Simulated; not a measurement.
Given:

hypothetical Nb (diamond)

```cif
data_Nb2
_chemical_formula_sum 'Nb2'
_space_group_name_H-M_alt 'P 1'
_space_group_IT_number 1
_cell_length_a 4.10533
_cell_length_b 4.10533
_cell_length_c 4.10533
_cell_angle_alpha 60.000
_cell_angle_beta 60.000
_cell_angle_gamma 60.000
loop_
_space_group_symop_operation_xyz
  'x, y, z'
loop_
_atom_site_label
_atom_site_type_symbol
_atom_site_fract_x
_atom_site_fract_y
_atom_site_fract_z
_atom_site_occupancy
Nb1 Nb 0.25000 0.25000 0.25000 1
Nb2 Nb 0.00000 0.00000 0.00000 1
```

Equation-of-state scan: isotropic scaling of the cell above, V₀ being its volume. Symmetry pins the atoms to their sites.

Computed with PBEsol (plane waves to 420 eV, PAW, scalar-relativistic). k mesh 14×14×14 (Γ-centred), Fermi-Dirac smearing 0.05 eV. Energies are smeared free energies. Stress and pressure are positive under compression. Nb is run without spin polarisation. Nb was placed on the diamond prototype; in this space group it isn't among the measured cells at hand, so it is a hypothetical phase, unless it forms under other conditions; the measured ambient cells at hand have space group No. 229. Nb was relaxed with its symmetry unable to fall. ΔE is measured from the relaxed starting cell.

The scan covers V/V₀ from 0.940 to 1.060 in 11 points.

**Question.** What is the fitted pressure derivative B₀′?

**Answer.** 4.5.

**Question.** What bulk modulus B₀ follows from a third-order Birch-Murnaghan fit?

**Answer.** 77.3 GPa.

(Under strain, the slope of the energy per volume gives the stress and its curvature an elastic modulus.)
